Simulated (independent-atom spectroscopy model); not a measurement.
## X-ray reflectivity of VO₂ / InSb / GaN / Si / SiC

Calculated: specular X-ray reflectivity by Parratt recursion with Névot-Croce roughness and Henke factors; no beam divergence or background; θ is the grazing angle of incidence, not 2θ. Photon energy 10000 eV; layers from the top.

```
layer  density (g/cm³)  thickness (nm)  roughness of its top (nm)
  VO₂             4.14            14.9                       0.54
 InSb             5.74            2.93                       0.39
  GaN             6.04            5.58                       0.96
   Si             2.01            10.6                       0.17
  SiC             3.21       substrate                       0.11
```

```
θ (°)  log₁₀ R
 0.07    -0.01
 0.09    -0.01
 0.11    -0.02
 0.13    -0.02
 0.15    -0.03
 0.17    -0.04
 0.19    -0.05
 0.21    -0.08
 0.23    -0.13
 0.25    -0.31
 0.27    -1.21
 0.29    -1.21
 0.31    -0.87
 0.33    -0.99
 0.35    -1.33
 0.37    -1.86
 0.39    -2.73
 0.41    -2.64
 0.43    -2.02
 0.45    -1.83
 0.47    -1.91
 0.49    -2.32
 0.51    -3.81
 0.53    -2.77
 0.55    -2.24
 0.57    -2.13
 0.59    -2.26
 0.61    -2.62
 0.63    -3.40
 0.65    -4.77
 0.67    -3.42
 0.69    -3.08
 0.71    -2.89
 0.73    -2.80
 0.75    -2.83
 0.77    -3.06
 0.79    -3.66
 0.81    -5.00
 0.83    -3.50
 0.85    -3.15
```

The reflectivity stays below one half from 0.25° on. Away from its ends the grid shows 5 minima deeper than 0.02 in log₁₀ R, and log₁₀ R is -3.1 at 0.85°.
